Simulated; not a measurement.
YN:
```
YN
1.0
    0.00000     2.44795     2.44795
    2.44795     0.00000     2.44795
    2.44795     2.44795     0.00000
Y N
1 1
Direct
  0.00000   0.00000   0.00000
  0.50000   0.50000   0.50000
```

Relaxed with r²SCAN. Special points in fractions of this cell's reciprocal vectors: Γ (0.000, 0.000, 0.000); X (0.500, 0.000, 0.500); U (0.625, 0.250, 0.625); K (0.375, 0.375, 0.750); L (0.500, 0.500, 0.500); W (0.500, 0.250, 0.750).

List the band energies nearest the valence-band maximum at these points for r²SCAN with spin–orbit coupling (plane waves, PAW).

In eV from the valence-band maximum; about four levels below and three above (degenerate sets whole), none deeper than 8.9 eV; points with the same levels are listed once.

| k | below | above |
|---|---|---|
| Γ | 0.00 0.00 0.00 0.00 | 3.51 3.51 3.51 3.51 |
| X | -0.46 -0.46 -0.37 -0.37 | 0.56 0.56 7.28 7.28 |
| U | -1.62 -1.62 -1.35 -1.35 | 2.84 2.84 6.75 6.75 |
| L | -2.31 -2.31 -2.30 -2.30 | 6.19 6.19 6.81 6.81 |
| W | -1.61 -1.61 -1.49 -1.49 | 4.41 4.41 4.44 4.44 |

Space group Fm-3m (rock salt). The r²SCAN relaxation kept the symmetry of its start. No spin polarisation was allowed.

Potentials: the earlier of the program's two PAW sets.
